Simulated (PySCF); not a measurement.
## HISn (SMILES [SnH][I]): values from several kinds of calculation

```tsv
quantity	value	level	conditions
dipole moment	2.55 D	PBE0/def2-TZVPD, PySCF	[1]
dipole moment	2.73 D	ωB97X/def2-TZVPD, PySCF	[1]
highest occupied level	-6.80 eV	PBE0/def2-TZVPD, PySCF	[1]
highest occupied level	-8.88 eV	ωB97X/def2-TZVPD, PySCF	[1]
mean static polarisability	85.6 bohr³	PBE0/def2-TZVPD, PySCF	[1]
mean static polarisability	85.1 bohr³	ωB97X/def2-TZVPD, PySCF	[1]
orbital gap	3.59 eV	PBE0/def2-TZVPD, PySCF	[1]
orbital gap	7.46 eV	ωB97X/def2-TZVPD, PySCF	[1]
```

[1] gas phase, geometry B3LYP-D3(BJ)/def2-TZVP.

Each value carries the errors of the level beside it; levels differ from row to row.
